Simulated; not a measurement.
SiO₂ (space group P6_222)

```
SiO2
1.0
    5.05941     0.00000     0.00000
   -2.52970     4.38158     0.00000
    0.00000     0.00000     5.54082
Si O
3 6
Direct
  0.00000   0.50000   0.66667
  0.50000   0.00000   0.00000
  0.50000   0.50000   0.33333
  0.79175   0.58350   0.50000
  0.20825   0.79175   0.83333
  0.41650   0.20825   0.16667
  0.20825   0.41650   0.50000
  0.79175   0.20825   0.83333
  0.58350   0.79175   0.16667
```

The slice is a (-1 1 0 2) plane (indices of the conventional cell) through the point (0.000, 0.500, 0.667) (fractional), spanned by u = [110] and v = [1 -1 1] in vectors of this cell: u (5.06 Å) and v (10.37 Å, at 90° to u). It covers one period; positions are fractions (u, v).

The numbers are results of r2SCAN (plane waves to 500 eV, PAW, scalar-relativistic), not measurements. k mesh 8×8×6. Inside the PAW spheres the values are not all-electron values, and peaks at nuclei hang on which shells count as valence. SiO2 was relaxed with its symmetry unable to fall.

Around which element is the density of the lowest conduction band (whole band as if filled, smooth part) largest on this plane?

O. Mean over a disc round each atom, of radius 0.45 times the shortest bond: O 0.053, Si 0.018 e/Å³.

Around which element is the density of the highest valence band (whole band, smooth part) largest on this plane?

O. Mean over a disc round each atom, of radius 0.45 times the shortest bond: O 0.060, Si 0.001 e/Å³.

Predict the map of the density of the highest valence band (whole band, smooth part) on the slice.


```
|                                |
|                                |
|                          ..--..|
|::::                    ..==@@..|
|@@++..                  ..++%%--|
|%%==..                    ::::==|
|::..                          ..|
|                                |
|                                |
|                ....            |
|....            ....        ..::|
|==::                      ..--++|
|++::                      ..==##|
|::..                      ..::--|
|                                |
|                                |
|                                |
|    ..                          |
|  ..::..                        |
|..----..                        |
|..::::..                        |
|  ..                            |
|                                |
|                                |
|                                |
|                                |
|                        ..      |
|                    ..::--::    |
|                    ::**##::    |
|                    --####..    |
|        ....        ..----..    |
|        ....          ....      |
```
Scale: ten equal steps from 0.000 (start of ' ') to 0.135 (end of '@'), in the order ' .:-=+*#%@'. Values: density of the highest valence band (whole band, smooth part) in e/Å³. The map has 16 points along u (two characters each, u = 0 at the left) and 32 along v (v = 0 in the bottom row).
